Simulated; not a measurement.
Clean, relaxed (001) surface of Na, space group P6_3/mmc (No. 194) (top face towards +c; atoms held fixed, by place in the list: 1, 2):

```xyz
5
Lattice="3.7196 0.0000 0.0000 -1.8598 3.2213 0.0000 0.0000 0.0000 29.1234" Properties=species:S:1:pos:R:3 pbc="T T T"
Na    1.8598    1.0738    8.5000
Na    0.0000    2.1475   11.5309
Na    1.8598    1.0738   14.5617
Na    0.0000    2.1475   17.5926
Na    1.8598    1.0738   20.6234
```

Theory: DFT PBEsol, scalar-relativistic, plane waves, PAW. Plane waves to 420 eV, a k mesh through Γ of 9×9×1 on the computed 5-atom cell and Gaussian smearing (0.10 eV); no spin polarisation. The cell repeats along c with a dipole correction in the vacuum.

Pt (atom) is adsorbed on the top face, one adsorbate per 12.0 Å², and relaxed from 3 starting sites (fractions of a and b). The adsorption energy is E(slab + adsorbate) − E(slab) − E(free adsorbate, spin-polarised where open-shell). Heights count from the highest slab atom after relaxation. Δφ is the top face's. Δp counts per cell along +c. Bonded neighbours lie within 1.25 times the sum of covalent radii (1.35 for H) and, on that scale, within 12 % of the closest. With the adsorbate the cell is lengthened along c to keep the vacuum.

```tsv
start	ends at	E_ads (eV)	height (Å)	shortest contact	Δφ (eV)	Δp (e·Å)
top (Na) at (0.67, 0.33)	(0.67, 0.33), 1 bonded neighbour (Na)	-3.00	2.61	Pt–Na 2.61 Å	+3.09	-0.213
hollow (Na-Na-Na) at (0.00, 0.00)	(0.00, 0.00), 3 bonded neighbours (Na)	-3.84	1.79	Pt–Na 2.80 Å	+2.87	-0.190
bridge (Na-Na) at (0.17, 0.83)	(0.31, 0.69), 3 bonded neighbours (Na)	-3.85	1.79	Pt–Na 2.79 Å	+2.86	-0.189
```

Among the sites tried, the lowest end comes from the bridge (Na-Na) at (0.17, 0.83) start; the hollow (Na-Na-Na) at (0.00, 0.00) start ended within 0.02 eV of it, though not always at the same place; other sites may lie lower.

Each end is the local minimum or symmetric point that its start leads to. This isn't the usual crystal structure of Na.

For at least one of the starts the bottom face's work function also shifts by over 0.1 eV: the slab is too thin to screen the adsorbate, so the work functions aren't converged with thickness.

The adsorbed runs have no spin polarisation, so weakly bound open-shell ends lie too high.

In some of the runs charge leaks into the vacuum, so their work functions can be off.

Wall-clock times, where recorded: PBEsol cell relaxation (2 atoms), 12 s on one thread of Intel Xeon Platinum 8375C (Ice Lake); PBEsol relaxation (4 runs, 5 to 6 atoms), 12 s to 4.9 min each on one thread (processor not recorded); PBEsol single point, 7.2 min on one thread (processor not recorded). The times give a sense of scale, and aren't a controlled comparison. Some hosts were shared with other jobs. The program was a development build.
